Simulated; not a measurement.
An unnamed-code run. Input:

Unnamed-code input:
```yaml
crystal:
  lattice:
    - [1.582232226, 0.9135022016, 5.1354380894]
    - [-1.582232226, 0.9135022016, 5.1354380894]
    - [0.0, -1.8270044032, 5.1354380894]
  atoms:
    - { symbol: Zn, position: [0.0, 0.0, 0.0] }
    - { symbol: Sn, position: [0.5, 0.5, 0.5] }
    - { symbol: N, position: [0.7527549217, 0.7527549217, 0.7527549217] }
    - { symbol: N, position: [0.2472450783, 0.2472450783, 0.2472450783] }
kpoints:
  mp_grid: { grid: [8, 8, 8] }
hamiltonian:
  xc: hse06
  pseudopotentials: { paw: { folder: ./paw }, kind: paw }
scf:
  n_extra_bands: 6
  occupations: { method: fixed }
output:
  eigenvalues: true
  eigenstates:
    e_range: [-9.0, 9.0]
    kpoints:
      - [-0.010417, 0.192708, -0.203125]  # VBM
      - [0.0, 0.5, 0.5]  # CBM
```

Output (shortened):

```
basis.fft_grid_basis auto: the FFT boxes are laid along the combinations [[1, 0, -1], [0, 1, -1], [0, 0, 1]] of the cell's own vectors, 3.164, 3.164 and 5.451 …
Pseudopotentials: kind: paw
Pseudopotential: Zn, paw, valence charge 12
Pseudopotential: Sn, paw, valence charge 14
Pseudopotential: N, paw, valence charge 5
Functional definition: HSE06
davidson cushion auto → on  (no smearing: the cushion is to keep the highest requested band from converging to the state above it …
Crystal: 4 atoms, lattice volume = 44.536 Å³
Basis set: ecut = 420 eV, 845 PW (Γ), FFT grids on a1−a3, a2−a3, a3
Bands: 24, of which v1, the nominal top of the filled ones, is band 18 counted from 1 (17 counted from 0)
Symmetry: 12 space group operations
Space group: R-3m (ITA 166), of the structure as read, at distance tolerance 3.5e-5 Å
k-points: 65 of 512
PAW frozen core: Zn, regenerated for the run's functional, and the local potential with it
PAW frozen core: Sn, regenerated for the run's functional, and the local potential with it
PAW frozen core: N, regenerated for the run's functional, and the local potential with it
Initial density: superposition of atomic densities (chi_scale 0.1, normalization cell, long waves kept (reshape's long-wave potential 0.07 eV rms))
Initial wavefunctions: pseudopotential atomic-orbital guess
Eigensolver: davidson
Functional: x = pbe(κ = 0.804, μ = 0.2195149727645171), c = pbe(β = 0.06672455060314922), warm-up for x = pbe(κ = 0.804, μ = 0.2195149727645171) + 0.25 (exact …
SCF iter   1: F=—  HF=-10110.877663 eV  |F-HF|=—  |Δ(HF+E_count)|=         —  Δρ=9.12e-2  dr2=3.69e0  ethr=1.00e-1  ⟨swp⟩=5.7  Hψ=5055  notcnv=0
preconditioner: auto → none
SCF iter   2: F=—  HF=-10110.176079 eV  |F-HF|=—  |Δ(HF+E_count)|=   7.02e-1  Δρ=5.18e-2  dr2=8.76e-1  ethr=1.02e-2  ⟨swp⟩=3.4  Hψ=4493  notcnv=0  defer=5
iter 3 solved again at ethr=1.86e-4 eV; its pass at ethr=2.43e-3 eV (dr2=6.71e-2 eV) is discarded
SCF iter   3: F=—  HF=-10109.947196 eV  |F-HF|=—  |Δ(HF+E_count)|=   2.29e-1  Δρ=1.75e-2  dr2=6.76e-2  ethr=1.86e-4  ⟨swp⟩=2.3  Hψ=7462  notcnv=0  defer=2
SCF iter   4: F=—  HF=-10109.950502 eV  |F-HF|=—  |Δ(HF+E_count)|=   3.31e-3  Δρ=4.18e-3  dr2=1.51e-2  ethr=1.86e-4  ⟨swp⟩=3.1  Hψ=3716  notcnv=0  defer=1
SCF iter   5: F=—  HF=-10109.946473 eV  |F-HF|=—  |Δ(HF+E_count)|=   4.03e-3  Δρ=5.65e-4  dr2=6.95e-5  ethr=4.20e-5  ⟨swp⟩=3.1  Hψ=3926  notcnv=0  defer=2
SCF iter   6: F=—  HF=-10109.946595 eV  |F-HF|=—  |Δ(HF+E_count)|=   1.21e-4  Δρ=5.99e-4  dr2=7.88e-5  ethr=1.93e-7  ⟨swp⟩=4.2  Hψ=5935  notcnv=0  defer=1
SCF iter   7: F=-10109.946584 eV  HF=-10109.946590 eV  |F-HF|=6.32e-6  |Δ(HF+E_count)|=   4.43e-6  Δρ=1.31e-4  dr2=7.72e-6  ethr=1.93e-7  ⟨swp⟩=3.1  Hψ=4089  notcnv=0
SCF 1 stopped early in 7 iterations: F = -10109.946584 eV  dr2 = 7.72e-6
Crystal: 4 atoms, lattice volume = 44.536 Å³
Initial density: handed on by an earlier stage of this run
Initial wavefunctions: those handed on with the density
Functional: x = pbe(κ = 0.804, μ = 0.2195149727645171) + 0.25 (exact − pbe) at short range (hse, ω = 0.20786987370883472 Å⁻¹), c = pbe(β = 0.06672455060314922); HSE06 as pw.x's `hse` composes it (authors' and Libxc's form: `xc: wpbeh`)
Exchange kernel: α = 0.2500, screened, ω = 0.2079 Å⁻¹, Wigner–Seitz truncation, v(0) = 1046.8653 eV·Å³, q-mesh 8×8×8, nearest image of the exchange supercell L …
Frozen-core exchange: fock
SCF iter   1: F=—  HF=-10113.956496 eV  |F-HF|=—  |Δ(HF+E_count)|=         —  Δρ=2.17e-2  dr2=1.05e-1  ethr=2.14e-7  ⟨swp⟩=8.6  Hψ=10420  notcnv=0
preconditioner: auto → none
SCF iter   2: F=—  HF=-10113.926086 eV  |F-HF|=—  |Δ(HF+E_count)|=   3.04e-2  Δρ=5.16e-3  dr2=1.34e-2  ethr=2.14e-7  ⟨swp⟩=6.0  Hψ=7622  notcnv=0
SCF iter   3: F=—  HF=-10113.941545 eV  |F-HF|=—  |Δ(HF+E_count)|=   1.55e-2  Δρ=3.49e-3  dr2=3.16e-3  ethr=2.14e-7  ⟨swp⟩=5.4  Hψ=7527  notcnv=0  defer=1
SCF iter   4: F=—  HF=-10113.941454 eV  |F-HF|=—  |Δ(HF+E_count)|=   9.06e-5  Δρ=1.42e-3  dr2=4.19e-4  ethr=2.14e-7  ⟨swp⟩=4.0  Hψ=5251  notcnv=0
SCF iter   5: F=—  HF=-10113.942656 eV  |F-HF|=—  |Δ(HF+E_count)|=   1.20e-3  Δρ=9.18e-4  dr2=2.02e-4  ethr=2.14e-7  ⟨swp⟩=4.1  Hψ=5997  notcnv=0
SCF iter   6: F=-10113.942562 eV  HF=-10113.942571 eV  |F-HF|=9.65e-6  |Δ(HF+E_count)|=   8.43e-5  Δρ=1.16e-4  dr2=1.60e-5  ethr=2.14e-7  ⟨swp⟩=4.0  Hψ=4762  notcnv=0
SCF 2 stopped early in 6 iterations: F = -10113.942562 eV  dr2 = 1.60e-5
hybrid outer 1: dexx = +2.173e-2 eV, tail = 1.02e-4 eV
Crystal: 4 atoms, lattice volume = 44.536 Å³
Exchange kernel: α = 0.2500, screened, ω = 0.2079 Å⁻¹, Wigner–Seitz truncation, v(0) = 1046.8653 eV·Å³, q-mesh 8×8×8, nearest image of the exchange supercell L …
Frozen-core exchange: fock
SCF iter   1: F=—  HF=-10113.941486 eV  |F-HF|=—  |Δ(HF+E_count)|=         —  Δρ=1.15e-4  dr2=5.48e-6  ethr=1.41e-6  ⟨swp⟩=3.5  Hψ=3720  notcnv=0
preconditioner: auto → none
iter 2 solved again at ethr=4.18e-10 eV; its pass at ethr=1.39e-8 eV (dr2=1.50e-7 eV) is discarded
SCF iter   2: F=—  HF=-10113.941486 eV  |F-HF|=—  |Δ(HF+E_count)|=   5.79e-7  Δρ=2.35e-5  dr2=3.12e-7  ethr=4.18e-10  ⟨swp⟩=2.6  Hψ=9206  notcnv=0
SCF iter   3: F=—  HF=-10113.941488 eV  |F-HF|=—  |Δ(HF+E_count)|=   1.50e-6  Δρ=2.28e-5  dr2=2.33e-7  ethr=4.17e-10  ⟨swp⟩=4.8  Hψ=5451  notcnv=0
SCF iter   4: F=-10113.941488 eV  HF=-10113.941488 eV  |F-HF|=1.03e-9  |Δ(HF+E_count)|=   6.77e-8  Δρ=5.50e-6  dr2=7.69e-9  ethr=4.17e-10  ⟨swp⟩=3.0  Hψ=4048  notcnv=0
SCF 3 converged in 4 iterations: F = -10113.941488 eV  dr2 = 7.69e-9
hybrid outer 2: dexx = +1.530e-6 eV, tail = 5.80e-8 eV, Δε = 6.36e-3 eV (about 1.98e-4 eV left of the loop's levels)
NSCF: frozen V_eff on 2 k-points
hybrid SCF converged: 2 outer / 10 inner (+7 warm-up), last move |dexx| = 1.53e-6 eV, tail = 5.80e-8 eV
Stability not checked (fock_operator)
Free energy (F): -10113.941487 eV
Frozen-core exchange: fock
Harris-Foulkes:  -10113.941487 eV  (|F-HF|=1.03e-9)
Internal energy: -10113.941487 eV  (E = F + TS)
E sigma→0 (E₀):  -10113.941487 eV
Fermi energy:    12.253467 eV
--- Per-component energies (eV) ---
  E_band       = 36.534123
  E_kinetic    = 571.218543
  E_local      = -2664.555702  (includes V_loc(G=0)·N_el)
  E_nonlocal   = 1043.058831
  E_hartree    = 1121.036397
  E_xc         = -258.909244
  E_vxc        = -225.413378  (∫ρ·V_xc dr)
  E_exx        = -105.672972  (= α·E_x^exact, valence–valence)
  E_paw        = -6494.473191  (= ΣΔE_a)
  E_vpaw       = -718.504342  (= ΣTr[D̂ρ^β])
  E_aug_tail   = 0.001720  (compensation charges beyond the density's cutoff)
  E_ewald      = -3326.501122
  E_core_change = 0.855252  (= ΣΔE_core)
  E_smearing   =  0.000000  (= −TS)
  E_closure    =  0.000000  (closes the sum)
  Σ components = -10113.941487   (vs F -10113.941487, Δ=1.82e-12)
  [band-id]    e_kinetic+e_local+e_nonlocal+2·e_hartree+e_vxc+2·e_exx+e_vpaw+e_augmentation_tail = 36.532521   (vs E_band 36.534123, Δ=-1.60e-3)
--- Band table (eV; the first three rows and the last of 65) ---
  k-point 0: bands = ["-10.5558", "-10.5558", "-10.5254", "-10.3479", "-10.3479", "-5.9543", "-3.0348", "3.6628", "4.6640", "4.6640", "4.9859", "4.9859", "5.5964", "11.2843", "11.2843", "11.4736", "12.0923", "12.0923", "14.1775", "16.8711", "22.0432", "22.0432", "22.5421", "27.1015"]
  k-point 1: bands = ["-10.5999", "-10.5185", "-10.4927", "-10.3846", "-10.3519", "-5.6958", "-2.8378", "3.8642", "4.6441", "4.6890", "4.9562", "4.9815", "5.6789", "9.9069", "10.6625", "11.1049", "11.5623", "11.8380", "15.6324", "17.9635", "20.3025", "22.6243", "23.4002", "24.7425"]
  k-point 2: bands = ["-10.7252", "-10.4690", "-10.4481", "-10.3963", "-10.3401", "-4.9435", "-2.3760", "4.1096", "4.6967", "4.7081", "4.8755", "5.0280", "6.1191", "7.7980", "8.5717", "10.6191", "11.3781", "11.4071", "17.4971", "18.0361", "20.6803", "22.5369", "23.3161", "23.6301"]
  k-point 64: bands = ["-10.5556", "-10.5556", "-10.5233", "-10.3474", "-10.3474", "-5.4488", "-4.0026", "4.5625", "4.6516", "4.6516", "4.9809", "4.9809", "6.9797", "8.0973", "11.6039", "11.6039", "11.7172", "11.7172", "16.6972", "17.3281", "21.8146", "23.2615", "23.2615", "23.5126"]
  band table: 24 of 24 bands, residual norms ≤ 1.0e-3 eV
```

Cost: very roughly 3 core-minutes on shared cores.

The points marked VBM and CBM come from a semilocal run.

The start of the workflow was typed in or built on a structure type; neither database checked (COD, Materials Project) lists it. Whether it is the stable phase at ambient conditions was not checked. The cell was relaxed with PBEsol under the symmetry of its start. At this level the phase is mechanically unstable. Its formation energy is positive at this level, so the cell may be metastable or incomplete. Scalar-relativistic: spin–orbit coupling is off unless named, which matters more the heavier the elements.

Potentials: the earlier of the program's two PAW sets. The files were generated under PBE; for other functionals the program regenerates the frozen cores, and for LDA and PBEsol the local potential too.

The unnamed code is a plane-wave DFT program.
